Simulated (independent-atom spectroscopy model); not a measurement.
## X-ray reflectivity of PbS / Al₂O₃

Simulated: specular X-ray reflectivity by Parratt recursion with Névot-Croce roughness and Henke factors; no beam divergence or background; θ is the grazing angle of incidence, not 2θ. Photon energy 8047.8 eV; layers from the top.

```
layer  density (g/cm³)  thickness (nm)  roughness of its top (nm)
  PbS             7.02            32.3                       0.27
Al₂O₃             3.95       substrate                       0.83
```

```
θ (°)  log₁₀ R
 0.08    -0.02
 0.11    -0.03
 0.14    -0.04
 0.17    -0.05
  0.2    -0.06
 0.23    -0.08
 0.26    -0.10
 0.29    -0.14
 0.32    -0.21
 0.35    -0.47
 0.38    -0.84
 0.41    -1.02
 0.44    -1.43
 0.47    -1.40
  0.5    -1.53
 0.53    -1.90
 0.56    -1.90
 0.59    -1.86
 0.62    -2.10
 0.65    -2.37
 0.68    -2.27
 0.71    -2.25
 0.74    -2.48
 0.77    -2.71
  0.8    -2.61
 0.83    -2.57
 0.86    -2.76
 0.89    -2.98
 0.92    -2.92
 0.95    -2.86
 0.98    -2.98
 1.01    -3.20
 1.04    -3.21
 1.07    -3.12
  1.1    -3.18
 1.13    -3.37
 1.16    -3.46
 1.19    -3.38
 1.22    -3.38
 1.25    -3.52
```

The reflectivity stays below one half from 0.35° on. Away from its ends the grid shows 7 minima deeper than 0.02 in log₁₀ R, and log₁₀ R is -3.5 at 1.25°.
